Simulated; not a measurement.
# GaRh3C, first-principles data

GaRh₃C:
```yaml
crystal:
  lattice:
    - [4.01431, 0.00000, 0.00000]
    - [0.00000, 4.01431, 0.00000]
    - [0.00000, 0.00000, 4.01431]
  atoms:
    - { symbol: Ga, position: [0.00000, 0.00000, 0.00000] }
    - { symbol: Rh, position: [0.00000, 0.50000, 0.50000] }
    - { symbol: Rh, position: [0.50000, 0.00000, 0.50000] }
    - { symbol: Rh, position: [0.50000, 0.50000, 0.00000] }
    - { symbol: C, position: [0.50000, 0.50000, 0.50000] }
```

Space group Pm-3m (No. 221), anti-perovskite; conventional cell a = b = c = 4.0143 Å, α = β = γ = 90.00°.

Method: plane-wave PAW r²SCAN. Geometry: relaxed at this level of theory. Other levels are named where they apply.

**Cell and energy**

| Quantity | Value |
|---|---|
| Volume per atom | 12.94 Å³ |
| Density | 10.02 g/cm³ |
| Formation energy from the elements (no fitted shifts) | -12 kJ/mol of atoms |

**Electronic structure**

| Item | Value |
|---|---|
| Electronic character | metallic (no gap) |
| Density of states at the Fermi level | 0.15 states/eV per atom (mean over ±0.08 eV) |
| Gap with spin–orbit coupling | none (metallic) |

**Mechanics**

| Property | Result |
|---|---|
| Bulk modulus (Birch–Murnaghan fit) | 238 GPa |
| Pressure derivative B′ | 4.8 |
| Elastic constants (relaxed ions, GPa) | C11 = 390, C12 = 163, C44 = 64.2 |
| Mechanical stability | stable (all eigenvalues of C positive) |
| Hill bulk and shear moduli | 239 and 80.7 GPa |
| Young's modulus | 218 GPa |
| Poisson's ratio | 0.35 |
| Debye temperature from the elastic constants | 405 K |

The start of the workflow was typed in or built on a structure type; neither database checked (COD, Materials Project) lists it. Whether it is the stable phase at ambient conditions was not checked. The r²SCAN relaxation kept the symmetry of its start; its stability against distortions is not shown here. No spin polarisation was allowed. As this level gives no gap, shear constants depend on the k-mesh and smearing (Fermi–Dirac, 0.1 eV here). The references are the lowest solids computed at this level, not always the standard phases. Spin–orbit coupling is left out wherever it is not named.

Potentials: the earlier of the program's two PAW sets. The files were generated under PBE; for other functionals the program regenerates the frozen cores, and for LDA and PBEsol the local potential too.
